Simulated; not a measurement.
Formation energies at 0 K from r²SCAN in a plane-wave PAW code, against the elements in the same set-up, with no fitted corrections:

| phase | ΔH_f (eV/atom) |
|---|---|
| Si2Ni, fluorite or antifluorite type | -0.351 |
| SiNi, Pnma (Ni on 4c, Si on 4c) | -0.477 |
| SiNi3, Cu3Au type | -0.437 |
| SiNi2, Pnma (Si on 4c, Ni on 4c, Ni on 4c) | -0.530 |

Is SiNi2, Pnma (Si on 4c, Ni on 4c, Ni on 4c) stable against these phases and the elements?

The lowest competing mixture is 0.67 SiNi3 + 0.33 SiNi (fractions of atoms) at -0.451 eV/atom, so it lies 79 meV/atom below it and is stable within this set. The full set behind this holds at least three quarters of the ordered compounds of these elements in the selection from the Crystallography Open Database that was checked; others could change the result.

Began spin-polarised and lost the moments: SiNi2, Pnma (Si on 4c, Ni on 4c, Ni on 4c); Si2Ni, fluorite or antifluorite type; SiNi, Pnma (Ni on 4c, Si on 4c). All cells were relaxed under the symmetry of their starts (and spin orders); stability against distortions was not tested throughout. Rows with no word on spin ran without spin polarisation.

Potentials: the later of the program's two PAW sets.

Formation energies count from the lowest solids of the elements computed at the same level, not from gases.
